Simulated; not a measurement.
The relaxed structure here is a generated cell of CoSi2: the first start was made by placing the elements on the sites of a structure type, and the end was not matched to a known phase here, so it may be hypothetical. Known forms of CoSi2 include space group No. 225.

One stationary structure of CoSi₂. Space group P4/mbm (No. 127). All values below come from PBE (plane waves to 420 eV, PAW, scalar-relativistic).

```cif
data_Co2Si4
_chemical_formula_sum 'Co2 Si4'
_space_group_name_H-M_alt 'P4/mbm'
_space_group_IT_number 127
_space_group_name_Hall '-P 4 2ab'
_cell_length_a 5.44481
_cell_length_b 5.44481
_cell_length_c 2.50551
_cell_angle_alpha 90.000
_cell_angle_beta 90.000
_cell_angle_gamma 90.000
loop_
_atom_site_label
_atom_site_type_symbol
_atom_site_symmetry_multiplicity
_atom_site_Wyckoff_symbol
_atom_site_fract_x
_atom_site_fract_y
_atom_site_fract_z
_atom_site_occupancy
Co1 Co 2 b 0.50000 0.50000 0.50000 1
Si1 Si 4 g 0.15650 0.34350 0.00000 1
```

```json
{
  "volume_per_atom": "12.38 Å³",
  "band_gap": "no gap (metallic)",
  "Density of states at the Fermi level": "about 0.42 states/eV/atom (0.05 eV Fermi–Dirac broadening, 9×9×18 k-mesh)",
  "shortest_distances": "Co–Si 2.41 Å; Si–Si 2.41 Å; Co–Co 2.51 Å",
  "k-mesh": "9×9×18"
}
```

Band energies at high-symmetry points (eV from the Fermi level; labels of this space group; no spin-orbit coupling), from −5 eV up to 2.3 eV:

```csv
point,energies
Γ,-4.03 -3.83 -3.83 -2.68 -2.32 -1.70 -1.64 -1.07 -1.01 -1.01 -0.92 -0.92 1.29
X,-3.79 -3.79 -2.47 -2.47 -2.09 -2.09 -0.97 -0.97 -0.96 -0.96 -0.87 -0.87
M,-4.46 -4.46 -3.22 -3.22 -2.39 -2.39 -2.14 -2.14 -1.64 -1.64 -1.03 -1.03 -0.91 -0.91 1.67 1.67
Z,-4.88 -4.46 -4.04 -4.04 -3.51 -3.51 -2.83 -2.26 -1.80 -1.48 -1.18 0.38 0.48 0.78 0.80 1.25 1.25
R,-3.99 -3.99 -3.61 -3.61 -1.87 -1.87 -1.74 -1.74 -0.57 -0.57 -0.15 -0.15 1.07 1.07
A,-3.77 -3.77 -1.98 -1.98 -1.66 -1.66 -1.33 -1.33 0.96 0.96
```

No spin polarisation in the result. A magnetic state may lie lower.

It was reached from a disturbed copy of a P6/mmm (No. 191) cell, against which it lies -0.66 eV/atom.
